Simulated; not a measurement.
The relaxed structure here is a generated cell of ScAl3: the first start was made by placing the elements on the sites of a structure type, and the end was not matched to a known phase here, so it may be hypothetical.

The end point of a relaxation of ScAl3. Space group R32 (No. 155). All values below come from PBEsol (plane waves to 420 eV, PAW, scalar-relativistic).

```cif
data_Al18Sc6
_chemical_formula_sum 'Al18 Sc6'
_space_group_name_H-M_alt 'R32 :H'
_space_group_IT_number 155
_space_group_name_Hall 'R 3 2"'
_cell_length_a 7.66534
_cell_length_b 7.66534
_cell_length_c 8.62607
_cell_angle_alpha 90.000
_cell_angle_beta 90.000
_cell_angle_gamma 120.000
loop_
_atom_site_label
_atom_site_type_symbol
_atom_site_symmetry_multiplicity
_atom_site_Wyckoff_symbol
_atom_site_fract_x
_atom_site_fract_y
_atom_site_fract_z
_atom_site_occupancy
Al1 Al 9 e 0.30832 0.30832 0.50000 1
Al2 Al 9 d 0.00000 0.22044 0.00000 1
Sc1 Sc 6 c 0.00000 0.00000 0.30164 1
```
(The calculation used a cell of 8 atoms; values per cell refer to that cell.)

| Quantity | Result |
|---|---|
| Volume per atom | 18.29 Å³ |
| Band gap | zero (metallic) |
| Density of states at the Fermi level | about 0.67 states/eV/atom (0.05 eV Fermi–Dirac broadening, 9×9×9 k-mesh) |
| Shortest distances | Al–Al 2.65 Å; Al–Sc 2.90 Å; Sc–Sc 3.42 Å |
| k-mesh | 9×9×9 |

Band energies at high-symmetry points (eV from the Fermi level; labels of this space group; no spin-orbit coupling), from −5 eV up to 2.2 eV:

```json
[
 {"point": "Γ", "energies": "-3.97 -3.97 -3.57 -2.38 -1.76 -1.76 -0.45 -0.45 -0.37 0.21 0.45 0.45 0.95 1.03 1.03"},
 {"point": "L", "energies": "-4.63 -3.93 -3.59 -3.05 -2.77 -2.65 -2.07 -1.64 -0.39 -0.32 -0.05 0.62 0.81 1.94 2.12"},
 {"point": "T", "energies": "-4.85 -3.69 -3.49 0.49 0.49 0.71 0.71 0.74 0.85 0.85 1.96 1.96"},
 {"point": "P0", "energies": "-4.98 -4.90 -3.66 -3.13 0.34 0.48 0.64 0.66 0.69 0.85 0.89 1.52 2.01"},
 {"point": "P2", "energies": "-4.98 -4.90 -3.66 -3.13 0.34 0.48 0.64 0.66 0.69 0.85 0.89 1.52 2.01"},
 {"point": "F", "energies": "-2.88 -2.68 -2.53 -2.33 -1.45 -1.11 -1.02 -0.53 0.30 0.77 1.05 1.56 1.98"}
]
```

No spin polarisation in the result.

It was reached from a disturbed copy of a Pm-3n (No. 223) cell (A15 (Cr3Si type)), against which it lies -0.03 eV/atom.
